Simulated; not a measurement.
## Hf₃Co₂Si₃, first-principles data

Hf₃Co₂Si₃:
```cif
data_Co4Hf6Si6
_chemical_formula_sum 'Hf6 Co4 Si6'
_space_group_name_H-M_alt 'P 1'
_space_group_IT_number 1
_cell_length_a 5.28908
_cell_length_b 5.28908
_cell_length_c 12.75517
_cell_angle_alpha 90.000
_cell_angle_beta 90.000
_cell_angle_gamma 137.703
loop_
_space_group_symop_operation_xyz
  'x, y, z'
loop_
_atom_site_label
_atom_site_type_symbol
_atom_site_fract_x
_atom_site_fract_y
_atom_site_fract_z
_atom_site_occupancy
Hf1 Hf 0.92385 0.07615 0.88347 1
Hf2 Hf 0.07615 0.92385 0.11653 1
Hf3 Hf 0.07615 0.92385 0.38347 1
Hf4 Hf 0.92385 0.07615 0.61653 1
Hf5 Hf 0.63328 0.36672 0.75000 1
Hf6 Hf 0.36672 0.63328 0.25000 1
Co1 Co 0.77963 0.22037 0.41965 1
Co2 Co 0.22037 0.77963 0.58035 1
Co3 Co 0.22037 0.77963 0.91965 1
Co4 Co 0.77963 0.22037 0.08035 1
Si1 Si 0.61073 0.38927 0.95763 1
Si2 Si 0.38927 0.61073 0.04237 1
Si3 Si 0.38927 0.61073 0.45763 1
Si4 Si 0.61073 0.38927 0.54237 1
Si5 Si 0.33323 0.66677 0.75000 1
Si6 Si 0.66677 0.33323 0.25000 1
```
The run is spin-polarised; directions of the spins, atom by atom: 0 0 0 0 0 0 ↑ ↑ ↑ ↑ 0 0 0 0 0 0.

Space group Cmcm (No. 63); conventional cell a = 3.816 Å, b = 9.866 Å, c = 12.755 Å, α = β = γ = 90.00°.

Method: the unnamed program at the r²SCAN level (PAW). Structure relaxed to zero pressure with the same functional. Other levels are named where they apply.

Cell and energy:

```
Property                                                       Value
-----------------------------------------------------  -------------
Volume per atom                                             15.01 Å³
Density                                                  10.20 g/cm³
Formation energy from the elements (no fitted shifts)  -0.82 eV/atom
```

Electronic structure:

```
Property                                                                     Value
------------------------------------  --------------------------------------------
Electronic character                                             metallic (no gap)
Density of states at the Fermi level  0.50 states/eV per atom (mean over ±0.08 eV)
```

Magnetism:

```
Property                  Result
--------------  ----------------
Magnetic order     ferromagnetic
Net moment      0.16 μB per atom
```

The first step of the workflow began from a Materials Project structure, measured or hypothetical; the Crystallography Open Database copy checked does not list it. Whether it is the stable phase at ambient conditions was not checked. Symmetry was held in the r²SCAN relaxation; whether a distortion lowers the energy is not shown. Magnetic state: ferromagnetic, chosen from 3 collinear starts compared on coarse meshes (ties went to the first, and starts can fall back to one state), not a proven ground state. Other orbital occupations within this spin state were not tried. For itinerant 3d metals, meta-GGAs of the SCAN family and hybrids are commonly reported to give too large moments. The references are the lowest solids computed at this level, not always the standard phases. Scalar-relativistic: spin–orbit coupling is off unless named, which matters more the heavier the elements.

Potentials: the later of the program's two PAW sets.
